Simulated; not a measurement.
Starting cell, Cs2SnI6 (K2PtCl6 type, space group Fm-3m):

```yaml
crystal:
  lattice:
    - [0.00000, 6.01654, 6.01654]
    - [6.01654, 0.00000, 6.01654]
    - [6.01654, 6.01654, 0.00000]
  atoms:
    - { symbol: Cs, position: [0.25000, 0.25000, 0.25000] }
    - { symbol: Cs, position: [0.75000, 0.75000, 0.75000] }
    - { symbol: Sn, position: [0.00000, 0.00000, 0.00000] }
    - { symbol: I, position: [0.75807, 0.24193, 0.24193] }
    - { symbol: I, position: [0.24193, 0.75807, 0.75807] }
    - { symbol: I, position: [0.24193, 0.75807, 0.24193] }
    - { symbol: I, position: [0.75807, 0.24193, 0.75807] }
    - { symbol: I, position: [0.24193, 0.24193, 0.75807] }
    - { symbol: I, position: [0.75807, 0.75807, 0.24193] }
```

The atoms are displaced by Q × the pattern below (from a DFPT mode at Γ, largest move 1; Q in Å), at fixed cell. It is one choice among 3 degenerate patterns.

```
atom      x      y       z
----  -----  -----  ------
I4    0.000  0.000   1.000
I5    0.000  0.000   1.000
I6    0.000  0.000  -1.000
I7    0.000  0.000  -1.000
```

Atoms not listed stay in place.

Calculation: PBE (plane waves to 420 eV, PAW, scalar-relativistic). k mesh 5×5×5 (Γ-centred), Fermi-Dirac smearing 0.05 eV. The energy includes the smearing's −TS. Stress and pressure are positive under compression. Cs2SnI6 was relaxed with its symmetry unable to fall. Spin-orbit coupling is left out, though I is heavy. The relaxed volume of Cs2SnI6 is well above the measured one; the method has no dispersion term. The zero of ΔE is the undisplaced structure.

```csv
Q (Å),ΔE (meV/cell),−dE/dQ from forces (eV/Å),P (GPa)
-0.280,138.1,1.019,0.08
-0.233,94.9,0.833,0.06
-0.187,60.2,0.655,0.04
-0.140,33.7,0.485,0.03
-0.093,14.9,0.320,0.02
-0.047,3.7,0.159,0.01
0.000,0.0,0.000,0.01
0.047,3.7,-0.159,0.01
0.093,14.9,-0.320,0.02
0.140,33.7,-0.485,0.03
0.187,60.2,-0.655,0.04
0.233,94.9,-0.833,0.06
0.280,138.1,-1.019,0.08
```

Read from the data:

```
Quantity                                                                                                             Result
-----------------------------------------------------------  --------------------------------------------------------------
Energy at Q = 0.280 Å                                                                                        138.1 meV/cell
Space group of the distorted cell                                                       I-42m (No. 121), lowered from Fm-3m
Symmetry of the curve                                                                         even: the same for both signs
Shape of the curve                                           a single well with its minimum at or next to zero displacement
Harmonic wavenumber from the curvature (finite differences)                                                         43 cm⁻¹
```

(For displaced atoms, the force is minus the slope of the energy, and its curvature is a force constant, which sets phonon frequencies.)
